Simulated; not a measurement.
Data:

CaO (rock salt, space group No. 225), a = b = c = 4.7667 Å, α = β = γ = 90.00°; the cell used has 2 atoms.

This is the PBEsol-relaxed structure.

Question: All from PBEsol (plane waves, PAW), unless another level is named. Give the electronic dielectric constant ε∞ (DFPT).

Answer: 3.86.

Question: Give the Born charges (a third of the trace).

Answer: Ca +2.36, O -2.36 e.

Space group Fm-3m (rock salt). The PBEsol relaxation started from an expanded, rhombohedrally distorted cell and ended cubic. The volume moved by -56 % from the start of the relaxation.

Potentials: the earlier of the program's two PAW sets. The files were generated under PBE; for other functionals the program regenerates the frozen cores, and for LDA and PBEsol the local potential too.
